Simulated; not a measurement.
AlGa3As4:
```
CELL_PARAMETERS angstrom
      4.00757     0.00000     0.00000
      0.00000     4.00757     0.00000
      0.00000     0.00000    11.31147
ATOMIC_POSITIONS crystal
  Ga 0.00000 0.00000 0.75040
  As 0.50000 0.00000 0.87524
  Ga 0.50000 0.50000 0.00000
  As 0.00000 0.50000 0.12476
  Ga 0.00000 0.00000 0.24960
  As 0.50000 0.00000 0.37487
  Al 0.50000 0.50000 0.50000
  As 0.00000 0.50000 0.62513
```

Relaxed with PBEsol. Special points in fractions of this cell's reciprocal vectors: Γ (0.000, 0.000, 0.000); X (0.000, 0.500, 0.000); M (0.500, 0.500, 0.000); Z (0.000, 0.000, 0.500); R (0.000, 0.500, 0.500); A (0.500, 0.500, 0.500).

### Question
List the band energies nearest the valence-band maximum at these points for DFT-PBEsol with spin–orbit coupling with PAW potentials.

### Answer
In eV from the valence-band maximum; about four levels below and three above (degenerate sets whole), none deeper than 8.9 eV; points with the same levels are listed once.

```csv
k,below,above
Γ,-0.01 -0.01 0.00 0.00,0.63 0.63 1.25 1.25
X,-1.08 -1.08 -1.05 -1.05,0.86 0.86 1.29 1.29
M,-2.62 -2.62 -2.59 -2.59,1.24 1.24 1.25 1.25
Z,-0.72 -0.72 -0.56 -0.56,1.23 1.23 1.43 1.43
R,-1.19 -1.19 -1.18 -1.18,1.94 1.94 2.02 2.02
A,-2.99 -2.99 -2.99 -2.99,2.20 2.20 2.22 2.22
```

Space group P-4m2. The start of the workflow was typed in or built on a structure type; neither database checked (COD, Materials Project) lists it. Whether it is the stable phase at ambient conditions was not checked. The cell was relaxed with PBEsol under the symmetry of its start; its stability against distortions is not shown here.

Potentials: the earlier of the program's two PAW sets. The files were generated under PBE; for other functionals the program regenerates the frozen cores, and for LDA and PBEsol the local potential too.
